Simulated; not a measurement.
SrTe (rock salt, Fm-3m), the unnamed program at the r²SCAN level (PAW): ε∞ = 5.31, cell volume 75.39 Å³. Infrared-active transverse modes:

| ω_TO (cm⁻¹) | oscillator strength S_xx (e²/amu) |
|---|---|
| 116.7 | 0.1077 |

Task: Compute the static dielectric constant.

Result: Each mode adds (4.921e7/V) S/ω²: 5.16. So ε0 = 10.5.

Task: What LO frequency does the Lyddane–Sachs–Teller relation give?

Result: ω_LO = ω_TO √(ε0/ε∞) = 164 cm⁻¹.

The r²SCAN relaxation kept the symmetry of its start; of distortions, only those at the zone centre were tested. Scalar-relativistic: spin–orbit coupling is off unless named, which matters more the heavier the elements.

Potentials: the later of the program's two PAW sets.
